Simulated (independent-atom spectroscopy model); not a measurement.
Peak areas are calculated for a homogeneous solid (computed cross sections, dipole angular factors, TPP-2M paths, tabulated binding energies of the elements, no chemical shifts). The TPP-2M gap parameter is set to 0, which shortens the paths if the solid is an insulator. At this photon energy non-dipole terms are ignored and TPP-2M is extrapolated. Listed are full shells bound by more than 14 eV, with kinetic energy above 150 eV and area above 1 % of the strongest (a doublet is listed only if both partners pass the cuts on binding and kinetic energy, and then whole if its stronger partner passes 1 %); Auger lines and the 2s levels of N, O and F are left out, and shallow levels are bands in real solids. Conditions: photon energy 9251.7 eV, 54.7° between source and analyser; density 6.884 g/cm³.

**Question.** Every element of the compound shows at least one peak. Which elements are present, and in what ratio?

```tsv
binding energy (eV)	relative intensity
20.0	2.7
36.0	1.4
142.6	8.0
230.9	2.1
271.0	11.6
286.0	6.9
378.6	7.6
685.4	2.9
1189.6	21.2
1221.9	15.8
1544.0	47.4
1688.0	27.5
1881.0	26.7
2472.0	24.8
7243.0	100.0
7930.0	43.1
8376.0	19.9
```

In this model the signal per atom, relative to the largest, is 1.00 for the peak at 7243.0, 0.248 for the peak at 2472.0, 0.0294 for the peak at 685.4.

**Answer.** GdSF. Assignments: 20.0 Gd 5p, 36.0 Gd 5s, 142.6 Gd 4d, 230.9 S 2s, 271.0 Gd 4p3/2, 286.0 Gd 4p1/2, 378.6 Gd 4s, 685.4 F 1s, 1189.6 Gd 3d5/2, 1221.9 Gd 3d3/2, 1544.0 Gd 3p3/2, 1688.0 Gd 3p1/2, 1881.0 Gd 3s, 2472.0 S 1s, 7243.0 Gd 2p3/2, 7930.0 Gd 2p1/2, 8376.0 Gd 2s. Intensity over signal per atom gives Gd 100.0/1.00 ≈ 100, S 24.8/0.248 ≈ 100, F 2.9/0.0294 ≈ 100, in the ratio 1 : 1 : 1.
